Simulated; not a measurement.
HfO₂:
```xyz
12
Lattice="5.5270 0.0000 0.0000 0.0000 3.2938 0.0000 0.0000 0.0000 6.4530" Properties=species:S:1:pos:R:3 pbc="T T T"
Hf     4.1628     0.8234     0.7182
Hf     1.3642     2.4703     5.7348
Hf     4.1277     2.4703     3.9447
Hf     1.3993     0.8234     2.5083
O      5.3965     2.4703     2.1904
O      0.1305     0.8234     4.2626
O      2.8940     0.8234     5.4169
O      2.6330     2.4703     1.0361
O      4.7513     2.4703     5.9719
O      0.7757     0.8234     0.4811
O      3.5392     0.8234     2.7454
O      1.9878     2.4703     3.7076
```

Relaxed with PBEsol. Special points in fractions of this cell's reciprocal vectors: Γ (0.000, 0.000, 0.000); X (0.500, 0.000, 0.000); S (0.500, 0.500, 0.000); Y (0.000, 0.500, 0.000); Z (0.000, 0.000, 0.500); U (0.500, 0.000, 0.500); R (0.500, 0.500, 0.500); T (0.000, 0.500, 0.500).

Task: List the band energies nearest the valence-band maximum at these points for the unnamed program at the PBEsol level (PAW).

Result: In eV from the valence-band maximum; about four levels below and three above (degenerate sets whole), none deeper than 8.9 eV; points with the same levels are listed once.

| k | below | above |
|---|---|---|
| Γ | -0.85 -0.28 -0.06 0.00 | 3.29 4.40 4.40 |
| X | -0.86 -0.86 -0.35 -0.35 | 4.23 4.23 5.56 5.56 |
| S | -0.71 -0.71 -0.71 -0.71 | 5.79 5.79 5.79 5.79 |
| Y | -0.91 -0.91 -0.67 -0.67 | 5.26 5.26 6.07 6.07 |
| Z | -0.58 -0.58 -0.36 -0.36 | 4.23 4.23 4.95 4.95 |
| U | -0.85 -0.85 -0.47 -0.47 | 5.04 5.04 5.13 5.13 |
| R | -0.72 -0.72 -0.72 -0.72 | 6.00 6.00 6.00 6.00 |
| T | -1.00 -1.00 -0.81 -0.81 | 5.22 5.22 6.32 6.32 |

Space group Pnma. The workflow started from a Materials Project entry (that database holds measured and hypothetical structures alike); the Crystallography Open Database copy checked does not list it. It is not the phase usual at ambient conditions (space group No. 14, 29). Symmetry was held in the PBEsol relaxation; its stability against distortions is not shown here. No spin polarisation was allowed. Spin–orbit coupling is left out wherever it is not named.

Potentials: the later of the program's two PAW sets.
